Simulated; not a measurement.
Consider the following.

ZnCu₂SiTe₄:
```cif
data_Cu2SiTe4Zn
_chemical_formula_sum 'Zn1 Si1 Cu2 Te4'
_space_group_name_H-M_alt 'P 1'
_space_group_IT_number 1
_cell_length_a 7.29891
_cell_length_b 7.29891
_cell_length_c 7.29891
_cell_angle_alpha 131.650
_cell_angle_beta 131.650
_cell_angle_gamma 70.782
loop_
_space_group_symop_operation_xyz
  'x, y, z'
loop_
_atom_site_label
_atom_site_type_symbol
_atom_site_fract_x
_atom_site_fract_y
_atom_site_fract_z
_atom_site_occupancy
Zn1 Zn 0.00000 0.00000 0.00000 1
Si1 Si 0.50000 0.50000 0.00000 1
Cu1 Cu 0.75000 0.25000 0.50000 1
Cu2 Cu 0.25000 0.75000 0.50000 1
Te1 Te 0.38774 0.87134 0.00000 1
Te2 Te 0.12866 0.12866 0.51640 1
Te3 Te 0.87134 0.38774 0.00000 1
Te4 Te 0.61226 0.61226 0.48360 1
```

This is the r²SCAN-relaxed structure.

Question: All from r²SCAN in a plane-wave PAW code, unless another level is named. Give the Bader charges.

Answer: Zn +0.58, Si +0.77, Cu +0.20, Te -0.44 e.

Space group I-42m. The workflow started from a Materials Project entry (that database holds measured and hypothetical structures alike); the Crystallography Open Database copy checked does not list it. Its standing as an ambient phase is unchecked. The cell was relaxed with r²SCAN under the symmetry of its start; whether a distortion lowers the energy is not shown. No spin polarisation was allowed. Spin–orbit coupling is left out wherever it is not named.

Potentials: the later of the program's two PAW sets.
